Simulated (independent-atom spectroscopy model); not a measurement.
Calculated thin-foil intensities (RBEB ionisation, xraylib yields and rates) for an ideal detector. Only a fixed set of main lines is modelled (Kα, Kβ; from Sc Lℓ, Lη, Lα, Lβ1-4,6,15, Lγ1-3; from Gd Mα and Mβ, which are rough), and Siegbahn partners within 80 eV are merged at their weighted mean. Lines under 0.5 % are left out. Conditions: 200 keV beam, spectrum up to 40 keV.

Task: Which composition gives this spectrum?

```
energy (keV)  relative intensity
       0.500                 3.6
       0.510                 1.1
       0.572                22.9
       0.581                 7.2
       0.652                 1.6
       0.677               100.0
       1.041                60.9
       5.412                44.8
       5.947                 5.8
```

In this model the signal per atom, relative to the largest, is 1.00 for the peak at 5.412, 0.558 for the peak at 0.677, 0.680 for the peak at 1.041.

A. Na₂Cr₃F₃
B. NaCrF₆
C. NaCrF₄
D. Na₂CrF₄

Result: D. Assignments: 0.500 Cr Lℓ, 0.510 Cr Lη, 0.572 Cr Lα1,2, 0.581 Cr Lβ1, 0.652 Cr Lβ3,4, 0.677 F Kα1,2, 1.041 Na Kα1,2, 5.412 Cr Kα1,2, 5.947 Cr Kβ1,3. Intensity over signal per atom gives Cr 44.8/1.00 ≈ 45, F 100.0/0.558 ≈ 180, Na 60.9/0.680 ≈ 90, in the ratio 1 : 4 : 2.
